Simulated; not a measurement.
Problem. Monolayer CuF$_{2}$ (P4/mmm in the vacuum cell, 3 atoms; Cu with 4 neighbours (square planar), F with 2 neighbours (linear)) is relaxed with r²SCAN+D4 in a plane-wave PAW code. What in-plane lattice constant results?

Solution. a = 3.724 Å; 0.00 Å between the outermost nuclei.

Electronic character: metallic. Work function: 6.02 eV. Magnetic order: ferromagnetic. Net moment: 0.31 μB per atom.

The layer was typed in or built on a layer type; whether it exists free-standing was not checked. It is flat by the symmetry kept. Symmetry was held in the r²SCAN+D4 relaxation; its stability against distortions is not shown here. Spin order of the final state: ferromagnetic, the only order run, not a proven ground state. The cell computed holds one magnetic atom, so no antiferromagnetic order was within reach. Other orbital occupations within this spin state were not tried. No Hubbard U is applied. The metallic result is doubtful: Cu(II) fluorides, with a d⁹ shell, are normally correlated insulators, and semilocal functionals without U, or a wrong spin order, can close such a gap.

Potentials: the later of the program's two PAW sets.
